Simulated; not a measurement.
A short materials screen. Surface loss at microwave frequencies, Drude damping in the near infrared and electronic heat conduction all follow from the resistivity and the plasma energy of a metal.

bcc W serves as the reference. Frequency 100 GHz, photon energy 1.0 eV, T = 300 K, Lorenz number 2.44×10⁻⁸ WΩ/K². All rows are cubic metals, run without spin polarisation.

Levels of theory: resistivity, plasma energy, N(E_F): PBEsol, Boltzmann equation with harmonic phonons, 300 K, mean over directions.

Not checked to be the ambient phase: PtHg4 (Im-3m, cI10); LaPt2 (Fd-3m, cF24); LuPt3 (Cu3Au type). Spin–orbit coupling is left out unless named.

| crystal | ρ (μΩ·cm) | ħω_p (eV) | N(E_F) (states/eV/atom) |
|---|---|---|---|
| PtHg4 (Im-3m, cI10) | 21 | 3.4 | 0.24 |
| bcc W, reference | 5.1 | 7.9 | 0.44 |
| LaPt2 (Fd-3m, cF24) | 30 | 3.0 | 0.34 |
| LuPt3 (Cu3Au type) | 14 | 5.0 | 0.80 |

The figures follow from the printed values by these rules: R_s = √(πfμ₀ρ) = 6.283 mΩ × √(f ρ); ħγ = ħε₀ω_p²ρ = 0.1345 meV × (ħω_p)² ρ; quality = ω/γ; κ_e = L₀T/ρ = 732/ρ.

Task: Compute surface resistance, damping ħγ, Drude quality and electronic κ for LuPt3 (Cu3Au type), showing the steps.

Result: 
1. R_s = 6.283 × √(100 × 14) = 240 mΩ
2. ħγ = 0.1345 × 5.0² × 14 = 47.1 meV
3. Drude quality: 1000/47.1 = 21
4. κ_e = 732/14 = 52 W/(m·K)

Task: Put the candidates in order of Drude quality, highest first.

Result: The same steps for every row:

```
crystal              surface resistance (mΩ)  damping ħγ (meV)  Drude quality  electronic κ (W/(m·K))
-------------------  -----------------------  ----------------  -------------  ----------------------
PtHg4 (Im-3m, cI10)                      290              32.7             31                      35
bcc W, reference                         140              42.8             23                     140
LaPt2 (Fd-3m, cF24)                      340              36.3             28                      24
LuPt3 (Cu3Au type)                       240              47.1             21                      52
```

Ranking by Drude quality, highest first: PtHg4 (Im-3m, cI10) (31 ± 5.8) ≈ LaPt2 (Fd-3m, cF24) (28 ± 5.2) ≈ bcc W (23 ± 4.4) ≈ LuPt3 (Cu3Au type) (21 ± 4.0). The ± follows from allowances picked for this note (resistivity 12 %, plasma energy 4 %, 12 % for the model), carried to first order and added in quadrature; ≈ joins neighbours closer than their two ± added in quadrature. On this figure no candidate is clearly better than the reference: even the lead of PtHg4 over bcc W is only about as large as their two ± added in quadrature.

Only phonon scattering is included, so films lose more. Interband absorption, often the larger optical loss, is outside the Drude quality. Resistivities move by up to 12 % from half the mesh. The rows are a sample of cubic metals; oxides, V to Ni (no spin in these runs) and Tl, Pb, Bi were not drawn. Limits of the draw: cubic metals without O, V to Ni, Tl, Pb or Bi. As a rule kept out of such tables: 4f compounds, open-shell compounds run without a Hubbard term, cells found unstable in the tests at hand, cells close to a higher symmetry, and runs set to a pressure or over 12 % in volume from the crystal's fullest run.
